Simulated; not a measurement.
MgS (zinc blende, F-43m) under volume change, plane-wave PAW r²SCAN, scaled uniformly. The gaps are read on a Γ-centred 9×9×9 k-mesh, which holds Γ but not X. Under compression, where the conduction-band minimum can move to X, the true gap can be smaller than listed, and the volume at which the gap peaks is only rough.

```json
[
 {"V (Å³/atom)": "20.647", "E − E(relaxed) (meV/atom)": "40.2", "P (GPa)": "6.83", "gap on the k-mesh (eV)": "4.35"},
 {"V (Å³/atom)": "21.328", "E − E(relaxed) (meV/atom)": "16.9", "P (GPa)": "4.20", "gap on the k-mesh (eV)": "4.37"},
 {"V (Å³/atom)": "22.009", "E − E(relaxed) (meV/atom)": "4.0", "P (GPa)": "1.94", "gap on the k-mesh (eV)": "4.31"},
 {"V (Å³/atom)": "22.689", "E − E(relaxed) (meV/atom)": "0.0", "P (GPa)": "0.00", "gap on the k-mesh (eV)": "4.14"},
 {"V (Å³/atom)": "23.370", "E − E(relaxed) (meV/atom)": "___", "P (GPa)": "___", "gap on the k-mesh (eV)": "___"},
 {"V (Å³/atom)": "24.051", "E − E(relaxed) (meV/atom)": "13.8", "P (GPa)": "-3.10", "gap on the k-mesh (eV)": "3.84"},
 {"V (Å³/atom)": "24.731", "E − E(relaxed) (meV/atom)": "___", "P (GPa)": "___", "gap on the k-mesh (eV)": "___"}
]
```

Complete the blanks.


- 23.370, E − E(relaxed) (meV/atom): 3.6
- 23.370, P (GPa): -1.67
- 23.370, gap on the k-mesh (eV): 3.99
- 24.731, E − E(relaxed) (meV/atom): 29.7
- 24.731, P (GPa): -4.34
- 24.731, gap on the k-mesh (eV): 3.70

What does a third-order Birch–Murnaghan fit give for V₀, B₀ and B′?

V₀ = 22.69 Å³/atom, B₀ = 59.9 GPa, B′ = 4.0.

The workflow started from a Materials Project entry (that database holds measured and hypothetical structures alike); the Crystallography Open Database copy checked does not list it. COD files the formula under space group No. 225, so this cell is another polymorph or a model. Whether it is the stable phase at ambient conditions was not checked. The r²SCAN relaxation kept the symmetry of its start; whether a distortion lowers the energy is not shown.

Potentials: the later of the program's two PAW sets.
